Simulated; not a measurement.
Starting cell, MgSe (rock salt):

```yaml
crystal:
  lattice:
    - [0.00000, 2.73608, 2.73608]
    - [2.73608, 0.00000, 2.73608]
    - [2.73608, 2.73608, 0.00000]
  atoms:
    - { symbol: Se, position: [0.00000, 0.00000, 0.00000] }
    - { symbol: Mg, position: [0.50000, 0.50000, 0.50000] }
```

In this cell atom 2 (Mg, nearest neighbour Se at 2.736 Å; its periodic images, 3.9 Å or more away, move with it) is moved by s along Cartesian x, unit vector (1.000, 0.000, 0.000); all other atoms and the cell stay fixed.

Level of theory: r2SCAN (plane waves to 500 eV, PAW, scalar-relativistic). k mesh 8×8×8 (Γ-centred), Fermi-Dirac smearing 0.05 eV. Energies are smeared free energies. MgSe was relaxed with its symmetry unable to fall. The zero of ΔE is the undisplaced structure.

Successive frames, forces in eV/Å:

```json
[
 {"frame": "s = -0.550 Å", "ΔE (meV/cell)": "688", "F on Se1": "(-3.843, 0.000, 0.000)", "F on Mg2": "(3.843, 0.000, 0.000)"},
 {"frame": "s = -0.440 Å", "ΔE (meV/cell)": "358", "F on Se1": "(-2.279, 0.000, 0.000)", "F on Mg2": "(2.279, 0.000, 0.000)"},
 {"frame": "s = -0.330 Å", "ΔE (meV/cell)": "167", "F on Se1": "(-1.275, 0.000, 0.000)", "F on Mg2": "(1.275, 0.000, 0.000)"},
 {"frame": "s = -0.220 Å", "ΔE (meV/cell)": "63", "F on Se1": "(-0.653, 0.000, 0.000)", "F on Mg2": "(0.653, 0.000, 0.000)"}
]
```

### Question
What are the energy and the forces in the next frame, s = -0.110 Å?

### Answer
ΔE (meV/cell) = 14.

| atom | Fx | Fy | Fz |
|---|---|---|---|
| Se1 | -0.269 | 0.000 | 0.000 |
| Mg2 | 0.269 | 0.000 | 0.000 |

(For displaced atoms, the force is minus the slope of the energy, and its curvature is a force constant, which sets phonon frequencies.)
